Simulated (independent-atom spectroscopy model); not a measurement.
Calculated for a thin film: kinematic factor at the mean atomic weight, Rutherford cross section in the laboratory frame with L'Ecuyer screening, area = atoms × cross section. Energy loss, isotope splitting and nuclear resonances are left out, resolution is ideal, and atoms about as light as the ion give no peak. Conditions: 2 MeV ⁴He ions, scattering angle 160°.

Question: Which composition gives this spectrum?

```
energy (keV)  relative intensity
        1146                 1.8
        1760                24.0
        1818               100.0
```

In this model the signal per atom, relative to the largest, is 0.0438 for the peak at 1146, 0.599 for the peak at 1760, 1.00 for the peak at 1818.

A. Dy₁₀SiSb₄
B. Dy₁₀Si₃Sb₄
C. Dy₅Si₂Sb₂
D. Dy₂Si₂Sb

Answer: C. Assignments: 1146 Si, 1760 Sb, 1818 Dy. Intensity over signal per atom gives Si 1.8/0.0438 ≈ 40, Sb 24.0/0.599 ≈ 40, Dy 100.0/1.00 ≈ 100, in the ratio 2 : 2 : 5.
